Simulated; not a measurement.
The relaxed structure here is a generated cell of Si2Mo: the first start was made by placing the elements on the sites of a structure type, and the end was not matched to a known phase here, so it may be hypothetical. Known forms of Si2Mo include space group No. 139.

The end point of a relaxation of Si2Mo. Space group P6₃/mmc (No. 194). Level of theory: PBE (plane waves to 420 eV, PAW, scalar-relativistic).

```xyz
6
Lattice="3.0150 0.0000 0.0000 -1.5075 2.6110 0.0000 0.0000 0.0000 11.9888" Properties=species:S:1:pos:R:3 pbc="T T T"
Si     1.5075     0.8703     7.8175
Si     0.0000     1.7407     1.8231
Si     1.5075     0.8703    10.1657
Si     0.0000     1.7407     4.1713
Mo     0.0000     0.0000     0.0000
Mo     0.0000     0.0000     5.9944
```

```yaml
volume_per_atom: 15.73 Å³
band_gap: no gap (metallic)
Density of states at the Fermi level: about 0.36 states/eV/atom (0.05 eV Fermi–Dirac broadening, 18×18×4 k-mesh)
shortest_distances: Si–Si 2.35 Å; Mo–Si 2.52 Å; Mo–Mo 3.01 Å
k-mesh: 18×18×4
```

No spin polarisation in the result.

The run could not lose the symmetry of its start: the end is stationary, and may be a saddle point rather than a minimum.
